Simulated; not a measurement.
**Two inputs for PbSe with iodine replacing Se**

This input was run with an electronic-structure code:

```yaml
crystal:
  lattice:
    - [0.0, 9.18195, 9.18195]
    - [9.18195, 0.0, 9.18195]
    - [9.18195, 9.18195, 0.0]
  atoms:
    - { symbol: Pb, position: [0.0, 0.0, 0.0] }
    - { symbol: Pb, position: [0.0, 0.0, 0.3333333333] }
    - { symbol: Pb, position: [0.0, 0.0, 0.6666666667] }
    - { symbol: Pb, position: [0.0, 0.3333333333, 0.0] }
    - { symbol: Pb, position: [0.0, 0.3333333333, 0.3333333333] }
    - { symbol: Pb, position: [0.0, 0.3333333333, 0.6666666667] }
    - { symbol: Pb, position: [0.0, 0.6666666667, 0.0] }
    - { symbol: Pb, position: [0.0, 0.6666666667, 0.3333333333] }
    - { symbol: Pb, position: [0.0, 0.6666666667, 0.6666666667] }
    - { symbol: Pb, position: [0.3333333333, 0.0, 0.0] }
    - { symbol: Pb, position: [0.3333333333, 0.0, 0.3333333333] }
    - { symbol: Pb, position: [0.3333333333, 0.0, 0.6666666667] }
    - { symbol: Pb, position: [0.3333333333, 0.3333333333, 0.0] }
    - { symbol: Pb, position: [0.3333333333, 0.3333333333, 0.3333333333] }
    - { symbol: Pb, position: [0.3333333333, 0.3333333333, 0.6666666667] }
    - { symbol: Pb, position: [0.3333333333, 0.6666666667, 0.0] }
    - { symbol: Pb, position: [0.3333333333, 0.6666666667, 0.3333333333] }
    - { symbol: Pb, position: [0.3333333333, 0.6666666667, 0.6666666667] }
    - { symbol: Pb, position: [0.6666666667, 0.0, 0.0] }
    - { symbol: Pb, position: [0.6666666667, 0.0, 0.3333333333] }
    - { symbol: Pb, position: [0.6666666667, 0.0, 0.6666666667] }
    - { symbol: Pb, position: [0.6666666667, 0.3333333333, 0.0] }
    - { symbol: Pb, position: [0.6666666667, 0.3333333333, 0.3333333333] }
    - { symbol: Pb, position: [0.6666666667, 0.3333333333, 0.6666666667] }
    - { symbol: Pb, position: [0.6666666667, 0.6666666667, 0.0] }
    - { symbol: Pb, position: [0.6666666667, 0.6666666667, 0.3333333333] }
    - { symbol: Pb, position: [0.6666666667, 0.6666666667, 0.6666666667] }
    - { symbol: I, position: [0.1666666667, 0.1666666667, 0.1666666667] }
    - { symbol: Se, position: [0.1666666667, 0.1666666667, 0.5] }
    - { symbol: Se, position: [0.1666666667, 0.1666666667, 0.8333333333] }
    - { symbol: Se, position: [0.1666666667, 0.5, 0.1666666667] }
    - { symbol: Se, position: [0.1666666667, 0.5, 0.5] }
    - { symbol: Se, position: [0.1666666667, 0.5, 0.8333333333] }
    - { symbol: Se, position: [0.1666666667, 0.8333333333, 0.1666666667] }
    - { symbol: Se, position: [0.1666666667, 0.8333333333, 0.5] }
    - { symbol: Se, position: [0.1666666667, 0.8333333333, 0.8333333333] }
    - { symbol: Se, position: [0.5, 0.1666666667, 0.1666666667] }
    - { symbol: Se, position: [0.5, 0.1666666667, 0.5] }
    - { symbol: Se, position: [0.5, 0.1666666667, 0.8333333333] }
    - { symbol: Se, position: [0.5, 0.5, 0.1666666667] }
    - { symbol: Se, position: [0.5, 0.5, 0.5] }
    - { symbol: Se, position: [0.5, 0.5, 0.8333333333] }
    - { symbol: Se, position: [0.5, 0.8333333333, 0.1666666667] }
    - { symbol: Se, position: [0.5, 0.8333333333, 0.5] }
    - { symbol: Se, position: [0.5, 0.8333333333, 0.8333333333] }
    - { symbol: Se, position: [0.8333333333, 0.1666666667, 0.1666666667] }
    - { symbol: Se, position: [0.8333333333, 0.1666666667, 0.5] }
    - { symbol: Se, position: [0.8333333333, 0.1666666667, 0.8333333333] }
    - { symbol: Se, position: [0.8333333333, 0.5, 0.1666666667] }
    - { symbol: Se, position: [0.8333333333, 0.5, 0.5] }
    - { symbol: Se, position: [0.8333333333, 0.5, 0.8333333333] }
    - { symbol: Se, position: [0.8333333333, 0.8333333333, 0.1666666667] }
    - { symbol: Se, position: [0.8333333333, 0.8333333333, 0.5] }
    - { symbol: Se, position: [0.8333333333, 0.8333333333, 0.8333333333] }
  symmetry: { detect: false }
total_charge: 1
kpoints:
  mp_grid: { grid: [2, 2, 2] }
scf:
  occupations: { method: fermi_dirac, width: 0.01 }
hamiltonian:
  xc: pbe
  pseudopotentials: { kind: paw }
output:
  forces: true
  stress: true
  populations: true
  efg: { quadrupole_moments_barn: { I: -0.68822 }, contact_densities: true }
  write_density: true
  write_potential: true
  elf: true
  volumetric_format: npy
```

```sh
dft run input.yaml --threads 4 --pin off --max-ram 10240MiB --backend cpu --events-out ev --progress --plain --runs-dir out
```

It converged. Of its output the block on the nuclei alone is shown, without the SCF iterations, energies, forces and stress (one atom of each set):

```
--- PAW observables at the nuclei: V_zz in 10²¹ V/m², potentials from the cell's mean, atoms counted from 1 ---
  atom   1  Pb V_zz =    -0.019524   η = 0.0008   by run symmetry: not_imposed
            electrostatic potential = -17478.592919 V   contact ρ = 16532697.947949 e/Å³
  atom   2  Pb V_zz =    +8.064851   η = 0.0000   by run symmetry: not_imposed
            electrostatic potential = -17478.370581 V   contact ρ = 16532695.822577 e/Å³
  atom   6  Pb V_zz =    -1.635917   η = 0.0450   by run symmetry: not_imposed
            electrostatic potential = -17478.557544 V   contact ρ = 16532696.654266 e/Å³
  atom  27  Pb V_zz =    +0.000013   η = 0.2539   by run symmetry: not_imposed
            electrostatic potential = -17478.442406 V   contact ρ = 16532692.107966 e/Å³
  atom  28  I  V_zz =    -0.000002   η = 0.3849   by run symmetry: not_imposed   C_q = +0.0000 MHz
            electrostatic potential = -8889.712186 V   contact ρ = 1603943.588501 e/Å³
  atom  29  Se V_zz =    +1.318988   η = 0.9261   by run symmetry: not_imposed
            electrostatic potential = -4713.010920 V   contact ρ = 262885.586997 e/Å³
  atom  32  Se V_zz =    -0.000013   η = 0.1049   by run symmetry: not_imposed
            electrostatic potential = -4713.081882 V   contact ρ = 262885.378846 e/Å³
  atom  42  Se V_zz =    +1.685032   η = 0.0000   by run symmetry: not_imposed
            electrostatic potential = -4712.988233 V   contact ρ = 262885.108655 e/Å³
```

Question: Can these gradients be trusted, and how do they compare with a run on standard settings?

Answer: They agree with the standard run. Against the standard input the change is `crystal.symmetry`: not typed → {detect: false}. A site carries the number of its first atom; V_zz in 10²¹ V/m².

```tsv
site	atom	V_zz standard	η standard	V_zz here	η here
Pb2	2	8.06	0.00	8.06	0.00
Pb6	6	-1.64	0.04	-1.64	0.04
I	28	0.00	–	<0.005	–
Se29	29	1.32	0.93	1.32	0.93
Se42	42	1.69	0.00	1.69	0.00
```

All printed values agree. Other sites with |V_zz| of 0.02 or less aren't listed. Without symmetry the run does more work for the same result. SCF iterations: 9 and 9.

On the reference run: The defect repeats with the cell of 54 atoms, so it feels its images: sites between two images don't show the values beside a lone defect, and zeros or small values of η there can come from the images' arrangement. A uniform background compensates the cell's charge. Spin–orbit coupling is left out, which by the program's warning shifts gradients at and beside heavy atoms such as Pb by some per cent, and by up to a factor of two. With a gap of 0.3 eV on this mesh, small gradients can still move by 0.1 × 10²¹ V/m² or more as the k-mesh gets denser. The neighbours have not yet relaxed around the defect (largest force 1.3 eV/Å), so a real crystal will differ.

Timing: of two timed runs behind this (inputs of 54 atoms), the shorter took 3.6 min of wall time and the longer 9.1 min, on 4 threads of Arm Neoverse N1. The hosts were shared, and the program was a development build.
